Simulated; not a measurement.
V$_{2}$SiB$_{2}$ (P-6m2), relaxed with PBE (plane waves, PAW): a = b = 2.9852 Å, c = 6.6077 Å, α = β = 90.00°, γ = 120.00°.

```
Property              Value
--------------------  -----
ΔH_f (eV/atom)        -0.65
B₀ by P(V) fit (GPa)    216
```

Task: The same phase is relaxed and computed with r²SCAN in the same code. What are the cell and these values now?

Result: a = b = 2.975 Å, c = 6.568 Å, α = β = 90.00°, γ = 120.00°.

- ΔH_f (eV/atom): -0.67
- B₀ by P(V) fit (GPa): 229

Typed or built starts, not in the databases checked: V2SiB2, P-6m2 (V on 2h, Si on 1a, B on 1b, B on 1f). Began spin-polarised and lost the moments: V2SiB2, P-6m2 (V on 2h, Si on 1a, B on 1b, B on 1f) with PBE; V2SiB2, P-6m2 (V on 2h, Si on 1a, B on 1b, B on 1f) with r²SCAN. All cells were relaxed under the symmetry of their starts (and spin orders); stability against distortions was not tested throughout.

Potentials: the earlier of the program's two PAW sets. The files were generated under PBE; for other functionals the program regenerates the frozen cores, and for LDA and PBEsol the local potential too.

The program is a plane-wave DFT code.

Formation energies count from the lowest solids of the elements computed at the same level, not from gases.
